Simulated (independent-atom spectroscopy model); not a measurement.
Electron backscattering and penetration of Ta₂MnV₃

Material: Ta₂MnV₃, density 10.906 g/cm³ (from a DFT-relaxed cell). Monte Carlo simulation with 6000 electron tracks, free-atom Dirac elastic cross sections and the Joy-Luo stopping power; no straggling, secondaries or channelling.

Beam tilt 30° from the normal.

```
beam (keV)  backscatter coefficient  mean exit energy / beam energy  depth holding 99 % of tracks (nm)  median deposition depth (nm)  radius holding 90 % of exits (nm)
         2                     0.39                            0.72                                 28                           7.7                                 14
         7                     0.43                            0.75                                170                            47                                 90
        25                     0.44                            0.75                               1300                           350                                700
```

Run: 1.2 s of CPU time on 1 thread of Intel(R) Xeon(R) Processor @ 2.60GHz (shared host), peak memory 0.87 GiB.
